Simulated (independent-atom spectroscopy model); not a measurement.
## Ion backscattering of PrMgMo₂O₆

Material: PrMgMo₂O₆, density 5.97 g/cm³ (from a DFT-relaxed cell). Calculated for a thin film: kinematic factor at the mean atomic weight, Rutherford cross section in the laboratory frame with L'Ecuyer screening, area = atoms × cross section. Energy loss, isotope splitting and nuclear resonances are left out, resolution is ideal, and atoms about as light as the ion give no peak.

Input settings:

```yaml
task: "rbs"
elements: ["Pr", "Mg", "Mo", "O"]
counts: [1, 1, 2, 6]
density: 5.97   # g/cm^3
ion: "He"
ion_energy: 1.5   # MeV
scattering_angle: 120   # deg
```

Conditions: 1.5 MeV ⁴He ions, scattering angle 120°.

```
energy (keV)  assignment  relative intensity  kinematic factor  cross section (b/sr)
         695           O                10.2            0.4635                 0.243
         911          Mg                 4.0            0.6070                 0.571
        1323          Mo               100.0            0.8823                  7.14
        1377          Pr                98.2            0.9183                  14.0
```

Q: How do the shares of the listed intensity compare with the atomic fractions?

A: Mo: 47.1 % of the intensity, 20.0 % of the atoms; Pr: 46.2 % of the intensity, 10.0 % of the atoms; O: 4.8 % of the intensity, 60.0 % of the atoms; Mg: 1.9 % of the intensity, 10.0 % of the atoms. The Rutherford cross section grows roughly as Z².
